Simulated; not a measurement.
B₂CO in space group P-4m2 (No. 115; B on 2g, C on 1a, O on 1c), the unnamed program at the PBEsol level (PAW). The conduction-band minimum lies at M, with 1 equivalent valley. Second derivatives d²E/dk² of the lowest band at one valley (eV·Å²), along Cartesian directions:

```json
[
 {"direction": "[100]", "d²E/dk²": "23.28"},
 {"direction": "[010]", "d²E/dk²": "23.28"},
 {"direction": "[001]", "d²E/dk²": "21.40"},
 {"direction": "[110]", "d²E/dk²": "23.28"},
 {"direction": "[101]", "d²E/dk²": "22.34"},
 {"direction": "[011]", "d²E/dk²": "22.34"}
]
```

Question: Find the principal effective masses, the density-of-states mass and the conductivity mass.

Answer: Off-diagonal terms follow from H_xy = H[110] − (H_xx + H_yy)/2, and m*/mₑ = 7.620 eV·Å² over each eigenvalue: 0.33, 0.33, 0.36. One valley's DOS mass (m₁m₂m₃)^(1/3) = 0.34, conductivity mass 3/(Σ 1/mᵢ) = 0.34 mₑ.

Question: What effective density of states Nc follows at 300 K for parabolic valleys?

Answer: Nc = 2.509e19 × 1 × (0.34)^(3/2) ≈ 5.0e18 cm⁻³.

Question: With the computed static dielectric constant 12.5 (mean of the diagonal), estimate a hydrogenic donor's binding energy and radius.

Answer: E = 13.606 eV × 0.34/12.5² ≈ 30 meV; a = 0.529 Å × ε/m* ≈ 19 Å. Semilocal masses tend to be too small when the gap is underestimated.

The start of the workflow was typed in or built on a structure type; neither database checked (COD, Materials Project) lists it. Its standing as an ambient phase is unchecked. The cell was relaxed with PBEsol under the symmetry of its start; whether a distortion lowers the energy is not shown.

Potentials: the earlier of the program's two PAW sets. The files were generated under PBE; for other functionals the program regenerates the frozen cores, and for LDA and PBEsol the local potential too.
